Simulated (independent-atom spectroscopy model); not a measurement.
Calculated: angle-resolved photoelectron peak ratio of a uniform film on a substrate, with effective attenuation lengths from TPP-2M inelastic mean free paths (nominal band gaps) corrected for elastic scattering by the single-scattering albedo, Dirac-Hartree-Slater cross sections, magic-angle geometry in the dipole approximation. Angles are from the surface normal. Film Cr (6.34 g/cm³) on InP (4.81 g/cm³), photon energy 1486.7 eV, peaks Cr 2p3/2 (film) and In 3d5/2 (substrate).

Attenuation lengths: 1.35 nm for the film peak in the film, 1.51 nm for the substrate peak in the film and 1.98 nm in the substrate.

Q: The model is R = R∞·[1 − exp(−d/(L_f cos θ))]/exp(−d/(L_s cos θ)), with L_f and L_s the lengths of the film and substrate peaks in the film, and R∞ = 1.460 the ratio of the two bulk signals. How thick is the film?

```tsv
emission angle (°)	film/substrate ratio
0	0.531
10	0.540
20	0.569
30	0.625
40	0.722
45	0.794
50	0.890
55	1.02
```

A: d = 0.43 nm. At normal emission 1 − exp(−d/L_f) = 0.273 and exp(−d/L_s) = 0.752, which gives R ≈ 0.531.
